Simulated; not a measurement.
# Cm₃Pb in the antiAuCu3 structure

Computed with an electronic-structure code (plane waves, PAW, 420 eV cutoff): PBEsol, scalar-relativistic, collinear spin, 6×6×6 k-mesh, Gaussian smearing of 0.05 eV. The datasets are the program's generated set soft_2.

```yaml
crystal:
  lattice:
    - [4.78618, 0.00000, 0.00000]
    - [0.00000, 4.78618, 0.00000]
    - [0.00000, 0.00000, 4.78618]
  atoms:
    - { symbol: Cm, position: [0.00000, 0.50000, 0.50000] }
    - { symbol: Cm, position: [0.50000, 0.50000, 0.00000] }
    - { symbol: Cm, position: [0.50000, 0.00000, 0.50000] }
    - { symbol: Pb, position: [0.00000, 0.00000, 0.00000] }
```

The structure was built from a prototype; whether the compound forms in it isn't claimed.

Magnetic state: ferromagnetic, site spin moments Cm 6.92; Pb -0.07 μB.

The cell is relaxed to zero pressure at this level.

Path: Γ–X–M–Γ–R–X | R–M, with Γ = (0.000, 0.000, 0.000), X = (0.000, 0.500, 0.000), M = (0.500, 0.500, 0.000), R = (0.500, 0.500, 0.500) in reciprocal vectors of the calculation's cell.

**Question.** Is it a metal or an insulator, and if it has a gap, where are the band edges on this path?

**Answer.** A metal: bands cross the Fermi level.

Bands as a text map, energy in eV from the Fermi level (dashes), each leg drawn with the same width, + spin up, o spin down, # both:
```
  2.86 |   ++o #o +  ++++o+ o o   o#+#++ +o#++#+#o ++
  2.57 | o+ + o +#   + +# o+    oo#oooo###+ o#oo #+  
  2.29 |o  oo#+     +  + oooooo# # + + ooo+   +  ++  
  2.00 |o#o o +#####o++##ooo#o+ + +     oo##   ++ o++
  1.71 |  oo oo+#######oooooo oooo    +oooo+   + oo##
  1.43 |+  ooo##+    oo#o# o + oo ##o#oo  +#oo#o###oo
  1.14 |ooooo##o#ooooooooo##ooo##o#########o######ooo
  0.86 |#ooo##ooo#oooooo##oo###oo#ooooo#o#ooooooooooo
  0.57 |o###ooo###oooooooo###oooo#oooooo####oooooo#oo
  0.29 |oo###o#ooo##o########ooooooooooo#oooooooooo##
  0.00 |ooooooooooo######+oooo#-#o--oo--oooooooo-oo##
 -0.29 | oo o+    +++#o# o# o o# +o    #++     oo+#oo
 -0.57 |oo o+ ++++  o++++  ooo  + +#+##o  ++++#++o  +
 -0.86 |oooo++    oo+   o+ # o +  ##o##+oo  oo# o  + 
 -1.14 | o++oo ooo +    +o#+# #  #     ##ooo   #  +  
 -1.43 |++++++####+      ++#+++oo  ooo   +##ooo #+   
 -1.71 |++o  o+++###+   ####+++##oo  o+   #+  o  #+  
 -2.00 | + oo+   +o o###  o++  ++++o           o+ o##
 -2.29 |  +++     +o     o+        + +o  #     +o    
 -2.57 |++++++++++++##+##++++++++++++++##++++++++##++
 -2.86 |+++++++++++++###++++++++++#++++#+++++++++++##
 -3.14 |####++++++++#+++########+++++++++++++++++++++
 -3.43 |+++ o      o++++    +++ oo    ++#        ++++
 -3.71 |     o    o +  +          +    + o           
 -4.00 | +++  o  o +    +++++ ++ +      + o          
 -4.29 |+   +  oo +          +  +          o         
 -4.57 |     +   +                       +           
 -4.86 |      +++                         ++         
        Γ      X      M      Γ      R      XR       M
```

Without a U the 5f levels of Cm lie too near the Fermi level, so their share of the states there, and what hangs on it, is overstated. No spin–orbit coupling, a notable omission for heavy elements. The run wasn't fully tested for a lower electronic state. The program found that the saved state from which it went on wasn't the lowest. Site moments are of spin, integrated over atomic spheres. Only parallel moments were tried, so the real magnetic order may be another.

Timing: the run behind this (4 atoms in its input, 2 SCF iterations) needed 19 s of wall time on 4 threads (processor not recorded). The program was a development build.
